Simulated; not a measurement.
An input:

Input:
```yaml
crystal:
  lattice:
    - [0.0, 3.1679043222, 3.1679043222]
    - [3.1679043222, 0.0, 3.1679043222]
    - [3.1679043222, 3.1679043222, 0.0]
  atoms:
    - { symbol: Sc, position: [0.0, 0.0, 0.0] }
    - { symbol: Sc, position: [0.25, 0.25, 0.25] }
kpoints:
  mp_grid: { grid: [11, 11, 11] }
  band_path:
    path:
      - [[0.0, 0.0, 0.0], [0.5, 0.0, 0.5], [0.625, 0.25, 0.625]]  # Γ-X-U
      - [[0.375, 0.375, 0.75], [0.0, 0.0, 0.0], [0.5, 0.5, 0.5], [0.5, 0.25, 0.75], [0.5, 0.0, 0.5]]  # K-Γ-L-W-X
    npoints: 18
hamiltonian:
  xc: r2scan
  pseudopotentials: { kind: paw }
scf:
  n_extra_bands: 8
  convergence: { dr2_threshold: 0.0000000001 }
  occupations: { method: gaussian, width: 0.1 }
checkpoint: { write: metal.run }
output:
  forces: true
  stress: true
  eigenvalues: true
  cutoff_correction: 700 eV
  dos:
    e_range: [-15.0, 12.0]
    de: 0.05
    nscf_kmesh: { grid: [17, 17, 17] }
    projected: { site_lists: { cell: [Sc] } }
```

How many symmetry operations and irreducible k-points will the run report?

48 operations, 56 of 1331 k-points.

With a cutoff of 500 eV, how many plane waves at Γ?

1639.

It took very roughly 14 core-seconds on shared server cores.

Space group Fd-3m (diamond). The start of the workflow was typed in or built on a structure type; neither database checked (COD, Materials Project) lists it. It is not the phase usual at ambient conditions (space group No. 194). The r²SCAN relaxation kept the symmetry of its start; whether a distortion lowers the energy is not shown. The run is not spin-polarised. The volume moved by -20 % from the start of the relaxation.

Potentials: the later of the program's two PAW sets.

The program is a plane-wave DFT code.
